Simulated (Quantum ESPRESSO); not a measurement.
```xyz
12
Lattice="5.0691 0.0000 0.0000 -2.5345 4.3899 0.0000 0.0000 0.0000 8.5585" Properties=species:S:1:pos:R:3 pbc="T T T"
Si     2.5345     1.4633     8.0204
Si     0.0000     2.9266     3.7412
Si     2.5345     1.4633     4.8173
Si     0.0000     2.9266     0.5381
O     -1.0677     1.8493     0.0000
O      2.9337     0.0000     4.2792
O      1.4668     2.5406     0.0000
O     -1.4668     2.5406     4.2792
O      2.1354     0.0000     0.0000
O      1.0677     1.8493     4.2792
O      2.5345     1.4633     6.4189
O      0.0000     2.9266     2.1396
```
The cell comes from the Materials Project (a computed structure). It is SiO2 in P6₃22; whether this form has been observed was not checked. Stability against distortions was not tested. Forces on the atoms reach 0.14 eV/Å at this level.

With PBE (a modified build of Quantum ESPRESSO; gradients by PAW reconstruction on its ground state; JTH PAW datasets, 22.5 Ha):

```
quantity         PBE
-------------  -----
Vzz O1 (a.u.)  0.961
Vzz O2 (a.u.)  1.017
```

Cores are frozen. Against all-electron runs on small test molecules, this scheme's |Vzz| missed by −2 to +6 % on O.

**Question.** What does the LDA, on its own JTH datasets and the same geometry, give?

**Answer.** 
```
quantity         LDA  LDA − PBE
-------------  -----  ---------
Vzz O1 (a.u.)  0.934     -0.027
Vzz O2 (a.u.)  0.988     -0.029
```
